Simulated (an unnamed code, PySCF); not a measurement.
A molecule has these computed properties:

* **dipole moment (HF/def2-TZVPD, PySCF; gas phase, geometry B3LYP-D3(BJ)/def2-TZVPD)**: 2.45 D
* **dipole moment (ωB97X/def2-TZVPD, PySCF; gas phase, geometry B3LYP-D3(BJ)/def2-TZVPD)**: 2.45 D
* **mean static polarisability (ωB97X/def2-TZVPD, PySCF; gas phase, geometry B3LYP-D3(BJ)/def2-TZVPD)**: 33.4 bohr³
* **vertical ionisation energy (to the doublet) (CCSD(T)/CBS(aug-cc-pVTZ,aug-cc-pVQZ), the unnamed code; geometry B3LYP-D3(BJ)/def2-TZVP (unnamed code). Frozen core, no spin-orbit coupling)**: 10.31 eV
* **orbital gap (HF/def2-TZVPD, PySCF; gas phase, geometry B3LYP-D3(BJ)/def2-TZVPD)**: 11.09 eV
* **orbital gap (PBE/def2-TZVPD, PySCF; gas phase, geometry B3LYP-D3(BJ)/def2-TZVPD)**: 4.64 eV
* **dipole moment (PBE/def2-TZVPD, PySCF; gas phase, geometry B3LYP-D3(BJ)/def2-TZVPD)**: 2.31 D
* **mean static polarisability (PBE/def2-TZVPD, PySCF; gas phase, geometry B3LYP-D3(BJ)/def2-TZVPD)**: 34.2 bohr³
* **mean static polarisability (B3LYP/def2-TZVPD, PySCF; gas phase, geometry B3LYP-D3(BJ)/def2-TZVPD)**: 33.1 bohr³

Task: Which substance is it?
(A) H2Ga (SMILES [GaH2], multiplicity 2)
(B) HBeF (SMILES [BeH][F])
(C) FGa (SMILES [F][Ga])
(D) BeF (SMILES [Be][F], multiplicity 2)

Result: C, FGa (SMILES [F][Ga]). The others differ: HBeF (SMILES [BeH][F]) has dipole moment 0.71 D (ωB97X/def2-TZVPD, PySCF; gas phase, geometry PBE0-D3(BJ)/def2-TZVPD) and mean static polarisability 17.5 bohr³ (ωB97X/def2-TZVPD, PySCF; gas phase, geometry PBE0-D3(BJ)/def2-TZVPD); H2Ga (SMILES [GaH2], multiplicity 2) has dipole moment 0.21 D (ωB97X/def2-TZVPD, PySCF) and dipole moment 0.23 D (PBE/def2-TZVPD, PySCF); BeF (SMILES [Be][F], multiplicity 2) has dipole moment 1.20 D (ωB97X/def2-TZVPD, PySCF) and mean static polarisability 28.5 bohr³ (ωB97X/def2-TZVPD, PySCF).
